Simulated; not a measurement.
LaGeO:
```xyz
6
Lattice="3.6184 0.0000 0.0000 0.0000 3.6184 0.0000 0.0000 0.0000 8.6434" Properties=species:S:1:pos:R:3 pbc="T T T"
La     0.0000     1.8092     5.7868
La     1.8092     0.0000     2.8566
Ge     0.0000     0.0000     0.0000
Ge     1.8092     1.8092     0.0000
O      1.8092     0.0000     5.2544
O      0.0000     1.8092     3.3890
```

Relaxed with PBE.

### Question
Which orbitals make up the states near the Fermi level in plane-wave PAW PBE?

### Answer
Within 0.5 eV of the Fermi level: Ge 4p 44 %, La 5d 40 %, La 4f 8 %. Projections are on Löwdin-orthogonalised atomic valence shells; empty p or d shells of many metals are not among them.

### Question
Tabulate the density of states.

### Answer
States/eV per cell of 6 atoms, in 0.25 eV bins, energy from the Fermi level.

| E (eV) | total | La 4f | O 2p | Ge 4p |
|---|---|---|---|---|
| -7.85 | 0.64 | 0.00 | 0.00 | 0.19 |
| -7.60 | 0.67 | 0.00 | 0.00 | 0.18 |
| -7.35 | 0.75 | 0.00 | 0.00 | 0.18 |
| -7.10 | 0.89 | 0.00 | 0.00 | 0.17 |
| -6.85 | 0.61 | 0.00 | 0.00 | 0.15 |
| -6.60 | 0.51 | 0.00 | 0.00 | 0.14 |
| -6.35 | 0.42 | 0.00 | 0.00 | 0.13 |
| -6.10 | 0.39 | 0.00 | 0.00 | 0.12 |
| -5.85 | 0.33 | 0.00 | 0.00 | 0.11 |
| -5.60 | 0.30 | 0.00 | 0.00 | 0.10 |
| -5.35 | 0.28 | 0.00 | 0.01 | 0.09 |
| -5.10 | 0.33 | 0.00 | 0.04 | 0.12 |
| -4.85 | 4.55 | 0.05 | 2.62 | 0.46 |
| -4.60 | 6.09 | 0.10 | 3.75 | 0.45 |
| -4.35 | 8.10 | 0.15 | 5.56 | 0.42 |
| -4.10 | 8.92 | 0.16 | 6.10 | 0.50 |
| -3.85 | 7.88 | 0.24 | 5.61 | 0.46 |
| -3.60 | 7.69 | 0.31 | 5.62 | 0.56 |
| -3.35 | 5.49 | 0.28 | 4.06 | 0.57 |
| -3.10 | 2.77 | 0.11 | 2.00 | 0.38 |
| -2.85 | 1.22 | 0.03 | 0.37 | 0.60 |
| -2.60 | 1.19 | 0.02 | 0.18 | 0.74 |
| -2.35 | 1.26 | 0.02 | 0.17 | 0.82 |
| -2.10 | 1.67 | 0.04 | 0.25 | 1.08 |
| -1.85 | 1.77 | 0.04 | 0.23 | 1.17 |
| -1.60 | 1.93 | 0.05 | 0.20 | 1.31 |
| -1.35 | 1.89 | 0.06 | 0.15 | 1.34 |
| -1.10 | 1.91 | 0.07 | 0.12 | 1.27 |
| -0.85 | 2.04 | 0.08 | 0.10 | 1.27 |
| -0.60 | 2.67 | 0.11 | 0.13 | 1.52 |
| -0.35 | 2.25 | 0.12 | 0.08 | 1.15 |
| -0.10 | 2.04 | 0.14 | 0.05 | 0.88 |
| 0.15 | 2.63 | 0.24 | 0.05 | 1.00 |
| 0.40 | 1.37 | 0.16 | 0.02 | 0.52 |
| 0.65 | 0.99 | 0.16 | 0.02 | 0.35 |
| 0.90 | 1.18 | 0.27 | 0.02 | 0.33 |
| 1.15 | 1.85 | 0.65 | 0.05 | 0.40 |
| 1.40 | 2.19 | 1.08 | 0.06 | 0.29 |
| 1.65 | 3.65 | 2.30 | 0.06 | 0.23 |
| 1.90 | 14.64 | 11.16 | 0.25 | 0.47 |
| 2.15 | 19.67 | 18.09 | 0.13 | 0.25 |

Space group P4/nmm. The start of the workflow was typed in or built on a structure type; neither database checked (COD, Materials Project) lists it. Whether it is the stable phase at ambient conditions was not checked. The cell was relaxed with PBE under the symmetry of its start; its stability against distortions is not shown here. Spin–orbit coupling is left out wherever it is not named.

Potentials: the earlier of the program's two PAW sets.
